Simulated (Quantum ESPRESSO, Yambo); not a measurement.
**Quasiparticle gap of WSe₂ monolayer**

```
WSe2
1.0
    3.28659     0.00000     0.00000
   -1.64329     2.84627     0.00000
    0.00000     0.00000    16.30000
Se W
2 1
Direct
  0.33333   0.66667   0.89661
  0.33333   0.66667   0.10339
  0.66667   0.33333   0.00000
```

The layer was cut from Materials Project entry mp-1821 and relaxed with PBE+D3(BJ) in a cell 16.3 Å high, with the Coulomb interaction truncated along z.

Starting point: PBE (stringent potentials; Quantum ESPRESSO, PseudoDojo norm-conserving, 104 Ry, without SOC). G0W0 in Yambo: 6×6×1 Γ-centred k mesh, bands 20 to 122 and a 6 Ry block in the screening, 122 bands in G with the Bruneval-Gonze terminator, plasmon pole fitted at 27.2 eV, slab-truncated Coulomb interaction, stochastic integration of W near q = 0.

```yaml
PBE gap along the band path: 1.65 eV
PBE gap between the mesh's edge points (K → (0.167, 0.167)): 1.65 eV
G0W0 gap between the same points: 2.31 eV
PBE smallest direct gap on the mesh (at K): 1.67 eV
G0W0 direct gap at that point: 2.45 eV
```

```tsv
k point	band	E PBE (eV)	E QP (eV)	shift (eV)	Z
Γ	VB	-0.43	-0.51	-0.08	0.75
Γ	CB	2.98	3.81	0.82	0.75
M	VB	-0.87	-1.12	-0.25	0.76
M	CB	2.47	3.41	0.93	0.74
(0.167, 0.167)	VB	-0.80	-0.81	-0.01	0.75
(0.167, 0.167)	CB	1.65	2.33	0.68	0.75
K	VB	0.00	0.01	0.01	0.75
K	CB	1.67	2.47	0.80	0.75
```

Energies count from the PBE valence-band maximum.

Convergence of the G0W0 settings was not tested.

Spin-orbit coupling is left out, which matters for elements this heavy: edges can move by tenths of an eV.
